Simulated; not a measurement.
PbS (rock salt)

```
CELL_PARAMETERS angstrom
      0.00000     2.95135     2.95135
      2.95135     0.00000     2.95135
      2.95135     2.95135     0.00000
ATOMIC_POSITIONS crystal
  Pb 0.50000 0.50000 0.50000
  S  0.00000 0.00000 0.00000
```

Two coordinates are scanned: the volume, and the ratio of the stretch along z (the conventional c axis) to the stretch across it. Atoms keep their fractional coordinates.

These are PBEsol (plane waves to 420 eV, PAW, scalar-relativistic) values and carry that method's errors. k mesh 10×10×10 (Γ-centred), Fermi-Dirac smearing 0.05 eV. Stress and pressure are positive under compression. PbS was relaxed with its symmetry unable to fall. Spin-orbit coupling is left out, though Pb is heavy. The relaxation of PbS began in P3_121 and ended in this group.

At one point of the scan the stress tensor (GPa) is:

```
  -1.83     0.00     0.00
   0.00    -1.83     0.00
   0.00     0.00     1.71
```

Question: Which point is it?
A. V/V₀ = 1.013, (c/a)/(c/a)₀ = 0.973
B. V/V₀ = 1.027, (c/a)/(c/a)₀ = 0.960
C. V/V₀ = 0.987, (c/a)/(c/a)₀ = 0.987
D. V/V₀ = 1.040, (c/a)/(c/a)₀ = 0.973

Answer: A, V/V₀ = 1.013, (c/a)/(c/a)₀ = 0.973

(A scan under strain: stresses follow from slopes of the energy per volume, elastic moduli from its curvatures.)
